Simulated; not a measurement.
CsCl (CsCl type, space group No. 221) under volume change, the unnamed program at the PBE level (PAW), scaled uniformly.

| V (Å³/atom) | E − E(relaxed) (meV/atom) | P (GPa) | gap on the k-mesh (eV) |
|---|---|---|---|
| 33.857 | 16.4 | 1.72 | 5.37 |
| 34.973 | 6.8 | 1.04 | 5.28 |
| 36.089 | 1.6 | 0.47 | 5.14 |
| 37.206 | 0.0 | 0.00 | 5.01 |
| 38.322 | (withheld) | (withheld) | (withheld) |
| 39.438 | 5.3 | -0.72 | 4.77 |
| 40.554 | (withheld) | (withheld) | (withheld) |

Task: What belongs in the gaps?

Result: 
- 40.554, E − E(relaxed) (meV/atom): 11.4
- 40.554, P (GPa): -1.00
- 40.554, gap on the k-mesh (eV): 4.66
- 38.322, E − E(relaxed) (meV/atom): 1.4
- 38.322, P (GPa): -0.39
- 38.322, gap on the k-mesh (eV): 4.88

Task: What does a third-order Birch–Murnaghan fit give for V₀, B₀ and B′?

Result: V₀ = 37.21 Å³/atom, B₀ = 14.4 GPa, B′ = 5.1.

Task: How does the gap respond to pressure near equilibrium?

Result: dE_g/d ln V ≈ -4.1 eV, so dE_g/dP = −(dE_g/d ln V)/B₀ ≈ 280 meV/GPa (for the gap sampled on this mesh).

Space group Pm-3m (CsCl type). The cell was relaxed with PBE under the symmetry of its start. Spin–orbit coupling is left out wherever it is not named.

Potentials: the later of the program's two PAW sets.
